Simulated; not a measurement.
Relaxed-ion elastic tensor of MoP in space group P-6m2 (No. 187; Mo on 1a, P on 1f) in GPa (Voigt order), plane-wave PAW r²SCAN; density 7.31 g/cm³, 14.42 Å³ per atom.

|  | 1 | 2 | 3 | 4 | 5 | 6 |
|---|---|---|---|---|---|---|
| 1 | 363 | 124 | 152 | 0.0 | 0.0 | 0.0 |
| 2 | 124 | 363 | 152 | 0.0 | 0.0 | 0.0 |
| 3 | 152 | 152 | 512 | 0.0 | 0.0 | 0.0 |
| 4 | 0.0 | 0.0 | 0.0 | 176 | 0.0 | 0.0 |
| 5 | 0.0 | 0.0 | 0.0 | 0.0 | 176 | 0.0 |
| 6 | 0.0 | 0.0 | 0.0 | 0.0 | 0.0 | 120 |

Problem. Is the crystal mechanically stable?

Solution. Yes: the smallest eigenvalue of C is 120 GPa.

Problem. Work out the Voigt, Reuss and Hill averages.

Solution. K_V = 233, K_R = 225, K_H = 229; G_V = 148, G_R = 143, G_H = 146 GPa.

Problem. Give Young's modulus, Poisson's ratio, Pugh's ratio and the universal anisotropy index.

Solution. E = 9KG/(3K + G) = 360 GPa; ν = 0.24; K/G = 1.57 (brittle by the Pugh limit of 1.75); A_U = 5G_V/G_R + K_V/K_R − 6 = 0.22.

Problem. Estimate the sound speeds and the Debye temperature.

Solution. v_l = √((K + 4G/3)/ρ) = 7610 m/s, v_t = √(G/ρ) = 4460 m/s, mean 4950 m/s; Θ = (h/k)(3n/4πV)^(1/3) v_m = 605 K.

Problem. Solve the Christoffel equation for the three sound speeds along x, y, z.

Solution. Eigenvalues of C_ijkl n_j n_l equal ρv². In km/s, slowest first: x 4.05, 4.90, 7.05; y 4.05, 4.90, 7.05; z 4.90, 4.90, 8.37.

Problem. How much does each axis shrink under pressure?

Solution. Linear compressibilities β_i = Σ_j S_ij (j = 1 to 3): x 1.8, y 1.8, z 0.90 per TPa.

Symmetry was held in the r²SCAN relaxation; of distortions, only those at the zone centre were tested. The run is not spin-polarised. As this level gives no gap, shear constants depend on the k-mesh and smearing (Fermi–Dirac, 0.1 eV here).

Potentials: the later of the program's two PAW sets.
